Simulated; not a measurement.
# CmAu (CsCl-type structure)

The computed numbers are results of PBEsol, scalar-relativistic (collinear spin) in a plane-wave PAW code at 420 eV, Γ-centred 10×10×10 mesh, 0.05 eV Gaussian smearing; PAW files: the program's generated set soft_2.

```cif
data_structure
_symmetry_space_group_name_H-M 'Pm-3m'
_symmetry_Int_Tables_number 221
_cell_length_a 3.5898
_cell_length_b 3.5898
_cell_length_c 3.5898
_cell_angle_alpha 90.000
_cell_angle_beta 90.000
_cell_angle_gamma 90.000
_cell_volume 46.26
loop_
_atom_site_label
_atom_site_type_symbol
_atom_site_symmetry_multiplicity
_atom_site_Wyckoff_symbol
_atom_site_fract_x
_atom_site_fract_y
_atom_site_fract_z
_atom_site_occupancy
Cm1 Cm 1 a 0.00000 0.00000 0.00000 1
Au1 Au 1 b 0.50000 0.50000 0.50000 1
```

The cell came from substitution into a structure type; no database entry of this phase was matched, which doesn't show that none exists.

Magnetic state: ferromagnetic, site spin moments Cm 6.70 μB.

Task: Which orbitals carry the states at the Fermi level, and how many states are there?

Result: Within 0.1 eV of it: Cm 6d 51 %, Cm 5f 31 % (shares among the projected shells; no valence p shell of Cm is among them). The density of states at the Fermi level is about 1.5 states/eV per cell, averaged over 0.3 eV.

Density of states (tetrahedra, averaged over 0.4 eV; states/eV per cell of 2 atoms; energy in eV from the Fermi level; projections on Löwdin-orthogonalised atomic orbitals, summed over sites):

```csv
E,total,Cm 5f up,Cm 5f down,Au 5d up,Au 5d down,Cm 6d up
-6.45,0.3,0.0,0.0,0.0,0.0,0.0
-6.05,0.7,0.0,0.0,0.2,0.0,0.1
-5.65,3.6,0.1,0.0,1.6,0.9,0.3
-5.25,5.1,0.1,0.0,1.7,2.4,0.3
-4.85,10.0,0.3,0.0,4.8,3.9,0.3
-4.45,5.1,0.2,0.0,1.4,2.9,0.1
-4.05,2.1,0.1,0.0,0.7,0.8,0.1
-3.65,1.5,0.4,0.0,0.4,0.2,0.1
-3.25,2.8,1.9,0.0,0.0,0.3,0.1
-2.85,13.6,12.5,0.0,0.5,0.1,0.1
-2.45,2.4,1.7,0.0,0.3,0.0,0.2
-2.05,0.3,0.0,0.0,0.0,0.0,0.1
-1.65,0.4,0.0,0.0,0.0,0.0,0.1
-1.25,0.7,0.0,0.0,0.0,0.0,0.2
-0.85,1.2,0.0,0.1,0.1,0.0,0.4
-0.45,1.5,0.0,0.2,0.1,0.1,0.4
-0.05,1.4,0.0,0.4,0.1,0.0,0.4
0.35,2.5,0.0,1.3,0.1,0.0,0.6
0.75,11.2,0.0,9.3,0.1,0.1,0.9
1.15,6.0,0.0,4.8,0.0,0.1,0.3
1.55,2.7,0.0,0.4,0.0,0.1,0.8
1.95,1.5,0.0,0.1,0.0,0.0,0.6
2.35,1.1,0.0,0.0,0.0,0.0,0.5
2.75,1.7,0.0,0.1,0.0,0.0,0.5
3.15,1.2,0.0,0.1,0.0,0.0,0.3
3.55,1.3,0.0,0.1,0.0,0.0,0.3
3.95,1.3,0.0,0.1,0.0,0.0,0.4
```

Without a U the 5f levels of Cm lie too near the Fermi level, so their share of the states there, and what hangs on it, is overstated. No spin–orbit coupling, a notable omission for heavy elements. Site moments are of spin, integrated over atomic spheres. Only parallel moments were tried, so the real magnetic order may be another.

Timing: the run behind this (2 atoms in its input, 2 SCF iterations) took 15 s of wall time on 4 threads (processor not recorded). The program was a development build.
